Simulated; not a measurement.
## How fast do states decay in the gap?

A comparison from first-principles data. The current through a thin insulator falls as exp(−2kd), with k the slowest decay constant of states in the gap.

MgO serves as the reference. The Fermi level is put at mid-gap. Of the planes computed for each crystal, the one with the slowest decay is listed. Wanted: the thickness for 4 decades of attenuation, and how many decades a 2.0 nm film gains over the reference.

### Data

Methods, by column: plane, in the cell as filed, gap, decay constant k, slowest state: r²SCAN, complex band structure, on cells taken as filed or relaxed beforehand.

Working rules: decades per nm = 2k × 10 Å/ln 10 = 8.686 k; thickness = 4/(decades per nm); extra decades of a 2.0 nm film = 2.0 × (row − reference).

| crystal | plane, in the cell as filed | gap on the mesh (eV) | k at mid-gap (1/Å) | planes computed | slowest state | decades per nm | thickness (nm) | decades beyond the reference |
|---|---|---|---|---|---|---|---|---|
| ZnSnP2 (chalcopyrite) | (101) | 1.26 | 0.083 | 1 | at Γ | 0.721 | 5.55 | −4.8 |
| diamond | (111) | 4.37 | 0.252 | 3 | at Γ | 2.189 | 1.83 | −1.9 |
| MgO (rock salt), reference | (111) | 5.76 | 0.362 | 3 | at Γ | 3.144 | 1.27 | 0.0 |
| BN (wurtzite) | (001) | 5.75 | 0.371 | 1 | at Γ | 3.223 | 1.24 | 0.2 |

Of the phases: diamond is metastable against graphite at zero pressure. Over 15 meV/atom above the lowest phase of their formula at hand: BN (79 meV/atom, r²SCAN). Cells under pressure at the level used (negative: too large): BN −5 GPa. Spin–orbit coupling is left out unless named; it moves the gap of ZnSnP2 by under 0.05 eV.

### Worked example

For diamond, step by step:

1. decades per nm: 8.686 × 0.252 = 2.189
2. thickness: 4/2.189 = 1.83 nm
3. decades beyond the reference: 2.0 × (2.189 − 3.144) = −1.9

Arithmetic for MgO:

decades per nm: 8.686 × 0.362 = 3.144; thickness: 4/3.144 = 1.27 nm.

### Result

By decades per nm (highest first): BN (3.223 ± 0.19) ≈ MgO (3.144 ± 0.19), diamond (2.189 ± 0.13), ZnSnP2 (0.721 ± 0.043). The ± follows from allowances picked for this note (decay constant k 6 %), carried to first order and added in quadrature; ≈ joins neighbours closer than their two ± added in quadrature. 0 of the 3 others clearly beat the reference on this figure.

### Caveats

The gaps are the functional's own, as a rule smaller than measured ones, and k shrinks with them; planes not computed could decay more slowly; interface matching and symmetry filtering by the electrodes are not included. Where several phases of a formula are at hand, those over 0.1 eV/atom above the lowest were not drawn (by r²SCAN where it compared them, else by the largest value; a layered or molecular lowest phase counts only with a dispersion term); other phases could lie lower still. Crystals of Pb, Bi, Tl or Hg, those whose gap spin–orbit coupling moves by over 0.3 eV, and those of Te, I or Sb with no such test at hand were not drawn. Rows were sampled with a lean to familiar crystals, related or not, whatever their agreement with measurement; tables with many equal figures were not kept. Limits of the draw: gap over 1 eV, no layered crystals, primitive or conventional cells alone; no unfamiliar magnets, and cubic perovskites only if shown or known to be stable. As a rule kept out of such tables: 4f compounds, open-shell compounds run without a Hubbard term, cells found unstable in the tests at hand, cells close to a higher symmetry, and runs set to a pressure or over 12 % in volume from the crystal's fullest run.
